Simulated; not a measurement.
Input file for the program:

Input:
```yaml
crystal:
  lattice:
    - [5.0032137862, 0.0, 0.0]
    - [0.0, 3.2322941557, 0.0]
    - [0.0, 0.0, 5.4681794329]
  atoms:
    - { symbol: Co, position: [0.5016550738, 0.25, 0.6953998881] }
    - { symbol: Co, position: [0.4983449262, 0.75, 0.3046001119] }
    - { symbol: Co, position: [0.9983449262, 0.75, 0.1953998881] }
    - { symbol: Co, position: [0.0016550738, 0.25, 0.8046001119] }
    - { symbol: P, position: [0.6901087697, 0.25, 0.0826903418] }
    - { symbol: P, position: [0.3098912303, 0.75, 0.9173096582] }
    - { symbol: P, position: [0.8098912303, 0.75, 0.5826903418] }
    - { symbol: P, position: [0.1901087697, 0.25, 0.4173096582] }
kpoints:
  mp_grid: { grid: [12, 18, 11] }
hamiltonian:
  xc: pbesol
  pseudopotentials: { kind: paw }
scf:
  occupations: { method: fermi_dirac, width: 0.1 }
elastic: { mode: relaxed_ion, stencil: two_point, amplitude: 0.005, f_tol: 0.0005 }
```

Output (shortened):

```
Pseudopotential: Co, paw, valence charge 17
Pseudopotential: P, paw, valence charge 5
Functional definition: PBEsol
Crystal: 8 atoms, lattice volume = 88.431 Å³
Basis set: ecut = 420 eV, 1745 PW (Γ), exchange–correlation on 72×48×80 points (8 copies of the dense FFT grid, shifted against one another)
Bands: 53, of which v1, the nominal top of the filled ones, is band 44 counted from 1 (43 counted from 0)
Symmetry: 8 space group operations
Space group: Pnma (ITA 62), of the structure as read, at distance tolerance 4.5e-5 Å
k-points: 420 of 2376
SCF 1 converged in 13 iterations: F = -23337.948196 eV  dr2 = 1.33e-14
relax step   1: F+E_penalty+E_count = -23337.94819563 eV  Δ(F+E_penalty+E_count) = +0.000e0 eV  max|allowed force component| = 5.368e-2 eV/Å  Δτ_max = 0.0000 Å  (13 SCF iters, accepted)
Crystal: 8 atoms, lattice volume = 88.431 Å³
SCF 2 converged in 13 iterations: F = -23337.948426 eV  dr2 = 1.85e-14
relax step   2: F+E_penalty+E_count = -23337.94842591 eV  Δ(F+E_penalty+E_count) = -2.303e-4 eV  max|allowed force component| = 2.991e-2 eV/Å  Δτ_max = 0.0016 Å  (13 SCF iters, accepted)
Crystal: 8 atoms, lattice volume = 88.431 Å³
SCF 3 converged in 10 iterations: F = -23337.948537 eV  dr2 = 3.27e-14
relax step   3: F+E_penalty+E_count = -23337.94853717 eV  Δ(F+E_penalty+E_count) = -1.113e-4 eV  max|allowed force component| = 3.425e-3 eV/Å  Δτ_max = 0.0017 Å  (10 SCF iters, accepted)
Crystal: 8 atoms, lattice volume = 88.431 Å³
SCF 4 converged in 8 iterations: F = -23337.948541 eV  dr2 = 1.98e-14
relax step   4: F+E_penalty+E_count = -23337.94854083 eV  Δ(F+E_penalty+E_count) = -3.656e-6 eV  max|allowed force component| = 1.255e-3 eV/Å  Δτ_max = 0.0003 Å  (8 SCF iters, accepted)
Crystal: 8 atoms, lattice volume = 88.431 Å³
SCF 5 converged in 8 iterations: F = -23337.948541 eV  dr2 = 6.69e-15
relax step   5: F+E_penalty+E_count = -23337.94854111 eV  Δ(F+E_penalty+E_count) = -2.828e-7 eV  max|allowed force component| = 6.144e-4 eV/Å  Δτ_max = 0.0002 Å  (8 SCF iters, accepted)
Crystal: 8 atoms, lattice volume = 88.431 Å³
SCF 6 converged in 11 iterations: F = -23337.948541 eV  dr2 = 2.48e-18
relax step   6: F+E_penalty+E_count = -23337.94854123 eV  Δ(F+E_penalty+E_count) = -1.237e-7 eV  max|allowed force component| = 7.935e-5 eV/Å  Δτ_max = 0.0001 Å  (11 SCF iters, accepted)
Crystal: 8 atoms, lattice volume = 88.431 Å³
SCF 7 converged in 13 iterations: F = -23337.948541 eV  dr2 = 7.19e-19
Crystal: 8 atoms, lattice volume = 87.988 Å³
Basis set: ecut = 420 eV, 1737 PW (Γ), exchange–correlation on 72×48×80 points (8 copies of the dense FFT grid, shifted against one another)
SCF 8 converged in 13 iterations: F = -23337.946159 eV  dr2 = 7.32e-15
relax step   1: F+E_penalty+E_count = -23337.94615868 eV  Δ(F+E_penalty+E_count) = +0.000e0 eV  max|allowed force component| = 1.708e-2 eV/Å  Δτ_max = 0.0000 Å  (13 SCF iters, accepted)
Crystal: 8 atoms, lattice volume = 87.988 Å³
SCF 9 converged in 10 iterations: F = -23337.946267 eV  dr2 = 3.75e-14
relax step   2: F+E_penalty+E_count = -23337.94626706 eV  Δ(F+E_penalty+E_count) = -1.084e-4 eV  max|allowed force component| = 7.336e-3 eV/Å  Δτ_max = 0.0022 Å  (10 SCF iters, accepted)
Crystal: 8 atoms, lattice volume = 87.988 Å³
SCF 10 converged in 9 iterations: F = -23337.946281 eV  dr2 = 6.73e-15
relax step   3: F+E_penalty+E_count = -23337.94628116 eV  Δ(F+E_penalty+E_count) = -1.411e-5 eV  max|allowed force component| = 8.748e-5 eV/Å  Δτ_max = 0.0006 Å  (9 SCF iters, accepted)
Crystal: 8 atoms, lattice volume = 87.988 Å³
[...]
relax step   3: F+E_penalty+E_count = -23337.94763385 eV  Δ(F+E_penalty+E_count) = -2.340e-7 eV  max|allowed force component| = 2.611e-5 eV/Å  Δτ_max = 0.0001 Å  (8 SCF iters, accepted)
Crystal: 8 atoms, lattice volume = 88.430 Å³
SCF 56 converged in 12 iterations: F = -23337.947634 eV  dr2 = 4.70e-19
Crystal: 8 atoms, lattice volume = 88.430 Å³
SCF 57 converged in 11 iterations: F = -23337.947614 eV  dr2 = 1.86e-14
relax step   1: F+E_penalty+E_count = -23337.94761422 eV  Δ(F+E_penalty+E_count) = +0.000e0 eV  max|allowed force component| = 9.009e-3 eV/Å  Δτ_max = 0.0000 Å  (11 SCF iters, accepted)
Crystal: 8 atoms, lattice volume = 88.430 Å³
SCF 58 converged in 9 iterations: F = -23337.947633 eV  dr2 = 2.80e-14
relax step   2: F+E_penalty+E_count = -23337.94763349 eV  Δ(F+E_penalty+E_count) = -1.927e-5 eV  max|allowed force component| = 1.228e-3 eV/Å  Δτ_max = 0.0006 Å  (9 SCF iters, accepted)
Crystal: 8 atoms, lattice volume = 88.430 Å³
SCF 59 converged in 8 iterations: F = -23337.947634 eV  dr2 = 7.97e-15
relax step   3: F+E_penalty+E_count = -23337.94763372 eV  Δ(F+E_penalty+E_count) = -2.285e-7 eV  max|allowed force component| = 8.037e-4 eV/Å  Δτ_max = 0.0002 Å  (8 SCF iters, accepted)
Crystal: 8 atoms, lattice volume = 88.430 Å³
SCF 60 converged in 11 iterations: F = -23337.947634 eV  dr2 = 3.97e-18
relax step   4: F+E_penalty+E_count = -23337.94763385 eV  Δ(F+E_penalty+E_count) = -1.337e-7 eV  max|allowed force component| = 3.144e-5 eV/Å  Δτ_max = 0.0001 Å  (11 SCF iters, accepted)
Crystal: 8 atoms, lattice volume = 88.430 Å³
SCF 61 converged in 13 iterations: F = -23337.947634 eV  dr2 = 1.78e-18
SCF converged after 13 iterations
Stability not checked: this state was not tested for a lower state beside it, because too few of the mixer's solves of this state at the end of the SCF gave a …
Free energy (F): -23337.948541 eV
Harris-Foulkes:  -23337.948541 eV  (|F-HF|=3.64e-12)
Internal energy: -23337.817737 eV  (E = F + TS)
E sigma→0 (E₀):  -23337.883139 eV
Entropy (-TS):   -0.130804 eV (-16.351 meV/atom)
Fermi energy:    17.138784 eV
--- Per-component energies (eV) ---
  E_band       = -930.003705
  E_kinetic    = 2132.653122
  E_local      = -14157.488892  (includes V_loc(G=0)·N_el)
  E_nonlocal   = 1961.972515
  E_hartree    = 6102.660913
  E_xc         = -889.546442
  E_vxc        = -1080.289929  (∫ρ·V_xc dr)
  E_paw        = -8153.537178  (= ΣΔE_a)
  E_vpaw       = -1992.172573  (= ΣTr[D̂ρ^β])
  E_aug_tail   = 0.000225  (compensation charges beyond the density's cutoff)
  E_ewald      = -10335.470061
  E_core_change = 0.938061  (= ΣΔE_core)
  E_smearing   = -0.130804  (= −TS)
  E_closure    =  0.000000  (closes the sum)
  Σ components = -23337.948541   (vs F -23337.948541, Δ=0.00e0)
--- Forces (eV/Å), atoms counted from 1 ---
  atom   1  Co    -0.00000979     0.00000000    -0.00000446
  atom   2  Co     0.00000979     0.00000000     0.00000446
  atom   3  Co     0.00000979     0.00000000    -0.00000446
  atom   4  Co    -0.00000979     0.00000000     0.00000446
  atom   5  P      0.00003160     0.00000000    -0.00007935
  atom   6  P     -0.00003160     0.00000000     0.00007935
  atom   7  P     -0.00003160     0.00000000    -0.00007935
  atom   8  P      0.00003160     0.00000000     0.00007935
  max |Σ_I F_I| component: 4.34e-18 eV/Å
--- Stress (GPa, compression-positive) ---
       -0.163604       0.000000       0.000000
        0.000000       0.396153       0.000000
        0.000000       0.000000       0.490863
  P = ⅓ Tr σ = 0.2411 GPa (2.411 kbar)
--- Band table (eV; the first three rows and the last of 420) ---
  k-point 0: bands = ["-78.0224", "-78.0154", "-78.0095", "-78.0025", "-41.5962", "-41.5835", "-41.5632", "-41.5192", "-41.5163", "-41.4858", "-41.4188", "-41.4159", "-41.4147", "-41.4050", "-41.3932", "-41.3795", "1.3419", "4.4012", "5.8348", "6.0515", …
  k-point 1: bands = ["-78.0223", "-78.0157", "-78.0092", "-78.0025", "-41.5960", "-41.5839", "-41.5624", "-41.5228", "-41.5128", "-41.4861", "-41.4186", "-41.4159", "-41.4148", "-41.4055", "-41.3926", "-41.3797", "1.3789", "4.2465", "5.9332", "6.0650", …
  k-point 2: bands = ["-78.0220", "-78.0165", "-78.0085", "-78.0028", "-41.5954", "-41.5851", "-41.5601", "-41.5278", "-41.5084", "-41.4871", "-41.4180", "-41.4158", "-41.4148", "-41.4069", "-41.3913", "-41.3803", "1.4893", "3.8876", "6.1042", "6.1251", …
  k-point 419: bands = ["-78.0120", "-78.0120", "-78.0120", "-78.0120", "-41.5600", "-41.5600", "-41.5600", "-41.5600", "-41.4669", "-41.4669", "-41.4669", "-41.4669", "-41.4045", "-41.4045", "-41.4045", "-41.4045", "5.3358", "5.3358", "5.3358", "5.3358", …
--- Elastic constants: 6 strain directions × 2 members + reference (group order 8) ---
  dense FFT box of the reference and of every strained cell: 36×24×40
  strains applied: 11, 22, 33, 23, 13, 12; error gains …
  reference relaxed by the batch: 6 steps …
  largest displacement 3.3e-3 Å; the constants are those of the deck's cell at these positions:
  atoms:
    - { symbol: Co, position: [0.501731004423579, 0.25, 0.6959934068153244] }
    - { symbol: Co, position: [0.498268995576421, 0.7500000000000001, 0.30400659318467577] }
    - { symbol: Co, position: [0.9982689955764209, 0.7500000000000001, 0.19599340681532432] }
    - { symbol: Co, position: [0.0017310044235790013, 0.25, 0.8040065931846757] }
    - { symbol: P, position: [0.6901426822399964, 0.25, 0.08261580562673171] }
    - { symbol: P, position: [0.3098573177600036, 0.7500000000000001, 0.9173841943732681] }
    - { symbol: P, position: [0.8098573177600037, 0.7500000000000001, 0.5826158056267317] }
    - { symbol: P, position: [0.19014268223999636, 0.25, 0.41738419437326835] }
  C = ∂σ_k/∂η_j (tension-positive GPa; Voigt order 11 22 33 23 13 12):
       389.751    162.572    136.010      0.000      0.000      0.000
       163.128    326.858    156.998      0.000      0.000      0.000
       136.665    157.087    352.025      0.000      0.000      0.000
         0.000      0.000      0.000    124.487      0.000      0.000
         0.000      0.000      0.000      0.000    149.175      0.000
         0.000      0.000      0.000      0.000      0.000    132.085
  reference stress σ⁰ (GPa):      0.164     -0.396     -0.491      0.000      0.000      0.000
  moduli (Voigt/Reuss/Hill, GPa): K = 220.12/219.52/219.82   G = 121.98/117.92/119.95   E = 304.47   ν = 0.269
  mechanically stable: yes (min eigenvalue of sym C = 124.49 GPa)
  strain η (Voigt 11):  stress-route row diagonal C_11 = 389.75 GPa, energy-path curvature d²(F+E_count+ΔE)/dδ²/Ω₀ = 389.68 GPa
         δ    σ_11 (GPa)             F (eV)   n_scf  n_hpsi   n_pw
    -5.000e-3      -1.8222      -23337.9462812      12  404902   1756   relax 3 steps, max|allowed force component| 8.75e-5 eV/Å
     5.000e-3       2.0753      -23337.9454372      12  404845   1766   relax 3 steps, max|allowed force component| 9.91e-5 eV/Å
  strain η (Voigt 22):  stress-route row diagonal C_22 = 326.86 GPa, energy-path curvature d²(F+E_count+ΔE)/dδ²/Ω₀ = 326.80 GPa
         δ    σ_22 (GPa)             F (eV)   n_scf  n_hpsi   n_pw
    -5.000e-3      -2.0469      -23337.9451857      13  433316   1760   relax 4 steps, max|allowed force component| 2.03e-5 eV/Å
     5.000e-3       1.2216      -23337.9473953      12  404851   1764   relax 3 steps, max|allowed force component| 1.54e-5 eV/Å
  strain η (Voigt 33):  stress-route row diagonal C_33 = 352.02 GPa, energy-path curvature d²(F+E_count+ΔE)/dδ²/Ω₀ = 352.05 GPa
         δ    σ_33 (GPa)             F (eV)   n_scf  n_hpsi   n_pw
    -5.000e-3      -2.2796      -23337.9447399      12  404915   1744   relax 3 steps, max|allowed force component| 6.30e-5 eV/Å
     5.000e-3       1.2407      -23337.9474935      13  436766   1770   relax 3 steps, max|allowed force component| 4.41e-5 eV/Å
  strain η (Voigt 23):  stress-route row diagonal C_44 = 124.49 GPa, energy-path curvature d²(F+E_count+ΔE)/dδ²/Ω₀ = 124.71 GPa
         δ    σ_23 (GPa)             F (eV)   n_scf  n_hpsi   n_pw
    -5.000e-3      -0.6224      -23337.9476849      13  728627   1758   relax 4 steps, max|allowed force component| 1.53e-4 eV/Å
     5.000e-3       0.6224      -23337.9476849      13  721924   1758   relax 4 steps, max|allowed force component| 3.77e-4 eV/Å
  strain η (Voigt 13):  stress-route row diagonal C_55 = 149.18 GPa, energy-path curvature d²(F+E_count+ΔE)/dδ²/Ω₀ = 149.27 GPa
         δ    σ_13 (GPa)             F (eV)   n_scf  n_hpsi   n_pw
    -5.000e-3      -0.7459      -23337.9475163      12  663766   1758   relax 5 steps, max|allowed force component| 4.02e-6 eV/Å
     5.000e-3       0.7459      -23337.9475163      13  697517   1758   relax 3 steps, max|allowed force component| 3.54e-4 eV/Å
  strain η (Voigt 12):  stress-route row diagonal C_66 = 132.09 GPa, energy-path curvature d²(F+E_count+ΔE)/dδ²/Ω₀ = 132.11 GPa
         δ    σ_12 (GPa)             F (eV)   n_scf  n_hpsi   n_pw
    -5.000e-3      -0.6604      -23337.9476339      12  636825   1760   relax 3 steps, max|allowed force component| 2.61e-5 eV/Å
     5.000e-3       0.6604      -23337.9476339      13  671554   1760   relax 4 steps, max|allowed force component| 3.14e-5 eV/Å
```

Cost: around 2.4 core-hours (rough) on shared cores.

The first step of the workflow began from a Materials Project structure, measured or hypothetical; the Crystallography Open Database files this formula in space group No. 62, but the cells were not matched. Its standing as an ambient phase is unchecked. The cell was relaxed with PBEsol under the symmetry of its start; its stability against distortions is not shown here. The run is not spin-polarised. As this level gives no gap, shear constants depend on the k-mesh and smearing (Fermi–Dirac, 0.1 eV here). On the denser mesh and wider smearing of the elastic run this cell carries a stress of 0.5 GPa.

Potentials: the later of the program's two PAW sets.

The program is a plane-wave DFT code.
